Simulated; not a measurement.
Data:

HfO2:
```cif
data_Hf2O4
_chemical_formula_sum 'Hf2 O4'
_space_group_name_H-M_alt 'P42/nmc :1'
_space_group_IT_number 137
_space_group_name_Hall 'P 4n 2n -1n'
_cell_length_a 3.53744
_cell_length_b 3.53744
_cell_length_c 5.10350
_cell_angle_alpha 90.000
_cell_angle_beta 90.000
_cell_angle_gamma 90.000
loop_
_space_group_symop_operation_xyz
  'x, y, z'
  '-y+1/2, x+1/2, z+1/2'
  '-x, -y, z'
  'y+1/2, -x+1/2, z+1/2'
  'x+1/2, -y+1/2, -z+1/2'
  '-y, -x, -z'
  '-x+1/2, y+1/2, -z+1/2'
  'y, x, -z'
  '-x+1/2, -y+1/2, -z+1/2'
  'y, -x, -z'
  'x+1/2, y+1/2, -z+1/2'
  '-y, x, -z'
  '-x, y, z'
  'y+1/2, x+1/2, z+1/2'
  'x, -y, z'
  '-y+1/2, -x+1/2, z+1/2'
loop_
_atom_site_label
_atom_site_type_symbol
_atom_site_symmetry_multiplicity
_atom_site_Wyckoff_symbol
_atom_site_fract_x
_atom_site_fract_y
_atom_site_fract_z
_atom_site_occupancy
Hf1 Hf 2 a 0.00000 0.00000 0.00000 1
O1 O 4 d 0.00000 0.50000 0.20359 1
```

This is the LDA-relaxed structure.

Question: All from plane-wave PAW LDA, unless another level is named. Predict the electronic dielectric constant ε∞ (DFPT).

Answer: 5.37 (xx = yy), 4.90 (zz).

Question: Predict the Born charges (a third of the trace).

Answer: Hf +5.35, O -2.68 e.

Question: What about the static dielectric constant ε0 (ions relaxed, cell fixed)?

Answer: 76.2 (xx = yy), 18.1 (zz).

Space group P4_2/nmc. This is a known high-temperature phase of the composition, computed here at zero pressure and temperature. The LDA relaxation kept the symmetry of its start; phonons on a q-mesh show no instability. No spin polarisation was allowed. Spin–orbit coupling is left out wherever it is not named.

Potentials: the earlier of the program's two PAW sets. The files were generated under PBE; for other functionals the program regenerates the frozen cores, and for LDA and PBEsol the local potential too.
